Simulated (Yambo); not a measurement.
Yambo run on GaAlP2 (space group P-4m2, No. 115). The wavefunctions come from this Quantum ESPRESSO step (PBE, PseudoDojo stringent norm-conserving files, scalar-relativistic):

```
&CONTROL
  calculation = 'nscf'
  pseudo_dir = './pseudo'
  outdir = './out'
/
&SYSTEM
  ibrav = 0
  nat = 4
  ntyp = 3
  ecutwfc = 114.0
  ecutrho = 456.0
  occupations = 'fixed'
  force_symmorphic = .true.
  nbnd = 355
/
&ELECTRONS
  conv_thr = 4e-09
  diago_full_acc = .true.
  diago_thr_init = 1e-08
/
ATOMIC_SPECIES
Al 26.9815 Al.upf
P 30.9738 P.upf
Ga 69.7230 Ga.upf
CELL_PARAMETERS angstrom
  3.860732270000   0.000000000000   0.000000000000
  0.000000000000   3.860732270000   0.000000000000
  0.000000000000   0.000000000000   5.446689668000
ATOMIC_POSITIONS crystal
Al   0.500000000000   0.500000000000   0.500000000000
P   0.000000000000   0.500000000000   0.249870571400
P   0.500000000000   0.000000000000   0.750129428600
Ga   0.000000000000   0.000000000000   0.000000000000
K_POINTS automatic
4 4 2 0 0 0
```

Yambo input:

```
rim_cut
gw0
dyson
el_el_corr
HF_and_locXC
ppa
em1d
RandQpts= 1000000
RandGvec= 1 Ry
EXXRLvcs= 114 Ry
VXCRLvcs= 456 Ry
Chimod= "HARTREE"
% BndsRnXp
 5 | 354 |
%
NGsBlkXp= 15 Ry
% LongDrXp
 1.0 | 1.0 | 1.0 |
%
PPAPntXp= 27.2114 eV
% GbndRnge
 1 | 354 |
%
GTermKind= "BG"
DysSolver= "n"
ExtendOut
% QPkrange
 1 | 1 | 17 | 18 |
 6 | 6 | 17 | 18 |
 11 | 11 | 17 | 18 |
 12 | 12 | 17 | 18 |
%
```

k points by index: 1 = Γ, 6 = R, 11 = M, 12 = A.

Table of the .qp output:

```
#    K-point    Band    Eo [eV]    E [eV]    E-Eo [eV]    Vxc [eV]    Vnlxc [eV]    Sc|Eo [eV]    Sc|E [eV]    dSc/dw|Eo [eV]    Re(Z)    Im(Z)
#
    1    17    0.000000    -0.805643    -0.805643    -12.57848    -14.58162    0.965606    1.197499    -7.831514    0.776513    -0.001530
    1    18    1.670954    1.586080    -0.084875    -9.210776    -5.519794    -3.796891    -3.775856    -6.753222    0.801166    -0.001462
    6    17    -0.875274    -1.681896    -0.806623    -12.32203    -14.54622    1.182924    1.417565    -7.914605    0.774676    -0.001572
    6    18    1.761115    1.856130    0.095014    -11.49527    -7.462246    -3.913114    -3.938012    -7.122103    0.792558    -0.001461
    11    17    -2.349214    -3.295423    -0.946208    -10.98382    -14.01680    1.793362    2.086771    -8.434065    0.763366    -0.004267
    11    18    1.619208    1.534847    -0.084361    -8.976785    -5.302620    -3.779214    -3.758526    -6.682354    0.802841    -0.001452
    12    17    -3.108765    -3.974041    -0.865276    -10.62479    -13.60268    1.847884    2.112609    -8.323489    0.765760    -0.002067
    12    18    4.501050    4.451208    -0.049841    -9.844610    -5.489381    -4.418564    -4.405070    -7.387160    0.786487    -0.001449
```
(The two width columns are left out.) Convergence of these settings isn't established.

Spin-orbit coupling is not included.

Geometry relaxed with PBEsol.

The structure is a Materials Project entry; no match was found in the copy of COD used, and its stability was not checked.
